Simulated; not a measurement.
InHO$_{2}$:
```
InHO2
1.0
    4.52066     0.00000     0.00000
    0.00000     5.28231     0.00000
    0.00000     0.00000     3.28791
In H O
2 2 4
Direct
  0.50000   0.50000   0.50000
  0.00000   0.00000   0.00000
  0.50000   0.00000   0.50000
  0.00000   0.50000   0.00000
  0.27896   0.86895   0.50000
  0.72104   0.13105   0.50000
  0.77896   0.63105   0.00000
  0.22104   0.36895   0.00000
```

Tensor components refer to the Cartesian frame of this cell.

Q: Give the high-frequency dielectric tensor and the Born effective charge tensors of the independent atoms from DFPT, plane-wave PAW PBEsol.

A: 
ε∞:
```
4.44  0.00  0.00
0.00  4.38  0.00
0.00  0.00  4.30
```
Z* of atom 1 (In), rows: field, columns: displacement, in e:
```
 3.16  -0.21   0.00
-0.02   3.39   0.00
 0.00   0.00   3.49
```
Z* of atom 3 (H), rows: field, columns: displacement, in e:
```
1.95  1.24  0.00
1.10  0.95  0.00
0.00  0.00  0.14
```
Z* of atom 5 (O), rows: field, columns: displacement, in e:
```
-2.56  -0.13   0.00
-0.08  -2.17   0.00
 0.00   0.00  -1.81
```

Space group Pnnm. The first step of the workflow began from a Materials Project structure, measured or hypothetical; the Crystallography Open Database copy checked does not list it. COD files the formula under space group No. 31. Whether it is the stable phase at ambient conditions was not checked. Symmetry was held in the PBEsol relaxation; its stability against distortions is not shown here. Scalar-relativistic: spin–orbit coupling is off unless named, which matters more the heavier the elements.

Potentials: the later of the program's two PAW sets.
